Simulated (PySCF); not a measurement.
A molecule has these computed properties:

```
Item                                                                                                      Result
----------------------------------------------------------------------------------------------------  ----------
mean static polarisability (PBE/def2-TZVPD, PySCF; gas phase, geometry B3LYP-D3(BJ)/def2-TZVP)        75.1 bohr³
orbital gap (CAM-B3LYP/def2-TZVPD, PySCF; gas phase, geometry B3LYP-D3(BJ)/def2-TZVP)                    5.40 eV
mean static polarisability (PBE/def2-TZVPD, PySCF; gas phase, geometry r2SCAN-D4/def2-TZVP)           73.3 bohr³
highest occupied level (M06-2X/def2-TZVPD, PySCF; gas phase, geometry r2SCAN-D4/def2-TZVP)              -6.27 eV
mean static polarisability (CAM-B3LYP/def2-TZVPD, PySCF; gas phase, geometry B3LYP-D3(BJ)/def2-TZVP)  76.9 bohr³
dipole moment (M06-2X/def2-TZVPD, PySCF; gas phase, geometry r2SCAN-D4/def2-TZVP)                         0.00 D
highest occupied level (ωB97X/def2-TZVPD, PySCF; gas phase, geometry r2SCAN-D4/def2-TZVP)               -7.72 eV
dipole moment (PBE/def2-TZVPD, PySCF; gas phase, geometry B3LYP-D3(BJ)/def2-TZVP)                         0.00 D
orbital gap (PBE/def2-TZVPD, PySCF; gas phase, geometry r2SCAN-D4/def2-TZVP)                             1.80 eV
```

Q: To which candidate do these values belong?
(A) H4CuOP (SMILES [OH][Cu]<-[PH3])
(B) Cu2 (SMILES [Cu][Cu])
(C) CuI (SMILES [Cu][I])
(D) CuF (SMILES [F][Cu])

A: B, Cu2 (SMILES [Cu][Cu]). The others differ: CuI (SMILES [Cu][I]) has dipole moment 3.81 D (PBE/def2-TZVPD, PySCF; gas phase, geometry PBE0-D3(BJ)/def2-TZVP) and mean static polarisability 61.0 bohr³ (CAM-B3LYP/def2-TZVPD, PySCF; gas phase, geometry PBE0-D3(BJ)/def2-TZVP); CuF (SMILES [F][Cu]) has dipole moment 4.64 D (PBE/def2-TZVPD, PySCF; gas phase, geometry PBE0-D3(BJ)/def2-TZVPD) and mean static polarisability 20.9 bohr³ (CAM-B3LYP/def2-TZVPD, PySCF; gas phase, geometry PBE0-D3(BJ)/def2-TZVPD); H4CuOP (SMILES [OH][Cu]<-[PH3]) has orbital gap 3.42 eV (PBE/def2-TZVPD, PySCF; gas phase, geometry PBE0-D3(BJ)/def2-SVP) and highest occupied level -8.85 eV (ωB97X/def2-TZVPD, PySCF; gas phase, geometry PBE0-D3(BJ)/def2-SVP).
